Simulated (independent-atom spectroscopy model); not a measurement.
**NaSrCeSbO₆: X-ray fluorescence**

Material: NaSrCeSbO₆, density 5.213 g/cm³ (from a DFT-relaxed cell). Simulated primary fluorescence of a thick homogeneous sample (Sherman equation, xraylib cascade cross sections); no secondary enhancement or detector response. Only a fixed set of main lines is modelled (Kα, Kβ; from Sc Lℓ, Lη, Lα, Lβ1-4,6,15, Lγ1-3; from Gd Mα and Mβ, which are rough), and Siegbahn partners within 80 eV are merged at their weighted mean. Lines under 1 keV or 0.3 % are left out.

Conditions: 59.54 keV photons, incidence 90°, take-off 30° from the surface.

```
energy (keV)  assignment  relative intensity  depth (μm)
       4.838    Ce Lα1,2                0.45         2.2
      14.142    Sr Kα1,2                 8.5          20
      15.832    Sr Kβ1,3                 1.8          27
      26.111      Sb Kα2                31.2          58
      26.359      Sb Kα1                59.4          60
      29.710    Sb Kβ1,3                21.8          77
      30.393      Sb Kβ2                 4.4          81
      34.279      Ce Kα2                53.1          61
      34.720      Ce Kα1               100.0          63
      39.170      Ce Kβ3                13.1          80
      39.258      Ce Kβ1                25.5          81
      40.230      Ce Kβ2                 8.9          85
```

The depth is the 1/e sampling depth of each line in this geometry.

Question: How do the shares of the listed intensity compare with the atomic fractions?

Answer: Ce: 61.3 % of the intensity, 10.0 % of the atoms; Sb: 35.6 % of the intensity, 10.0 % of the atoms; Sr: 3.1 % of the intensity, 10.0 % of the atoms. Excitation, fluorescence yield and absorption in the matrix differ from line to line. No peak is listed for Na, O (not excited, outside the range or under the cut).
